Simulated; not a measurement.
Theory: DFT PBE, scalar-relativistic, plane waves, PAW. All cells share a 420 eV cutoff and Γ-centred k meshes spaced at most about 0.3 Å⁻¹ (about 0.25 or finer for metals, 2π included). No spin polarisation.

These are static total energies at zero pressure.

Two forms of ScHBr₂ were relaxed alike.

1.

```
CELL_PARAMETERS angstrom
3.99322 0.00000 0.00000
0.00000 3.99322 0.00000
0.00000 0.00000 5.14580
ATOMIC_POSITIONS crystal
Sc 0.50000 0.50000 0.50000
H 0.00000 0.00000 0.00000
Br 0.00000 0.00000 0.50000
Br 0.50000 0.50000 0.00000
```

2.

```
CELL_PARAMETERS angstrom
5.27223 0.00000 0.00000
0.00000 5.27223 0.00000
0.00000 0.00000 3.92907
ATOMIC_POSITIONS crystal
Sc 0.00000 0.00000 0.00000
H 0.00000 0.00000 0.50000
Br 0.50000 0.00000 0.00000
Br 0.00000 0.50000 0.00000
```

**Question.** Which is lower in energy, and by how much?

**Answer.** Cell 2 is lower, by 0.79 eV/atom. Cell 1 has Sc and H ordered on rock salt sites, space group P4/mmm (No. 123), 20.5 Å³/atom and no gap on its mesh; cell 2 has space group P4/mmm (No. 123), 27.3 Å³/atom and a gap of 1.72 eV. The lower one is the more open, so pressure narrows the difference. In cell 1, around Sc lie 2 Br at 2.57 Å and 4 Br at 2.82 Å; H has 2 Br at 2.57 Å and 4 Br at 2.82 Å (long contacts); Br on its first site is surrounded by 2 H at 2.57 Å and 4 Sc at 2.82 Å; 1 more site not described. In cell 2, Sc is surrounded by 2 H at 1.96 Å and 4 Br at 2.64 Å; H has 2 Sc at 1.96 Å; around Br lie 2 Sc at 2.64 Å. Both come from invented guesses. Shaken at random and relaxed again, cell 2 came back. Checks on cell 2: imaginary modes on a 1×1×2 q mesh (to 36i cm⁻¹).

Kohn–Sham gaps at this level usually fall short of measured ones. With hydrogen, zero-point motion can shift such differences by 10 meV/atom or more. Cells without such a test can be saddle points.
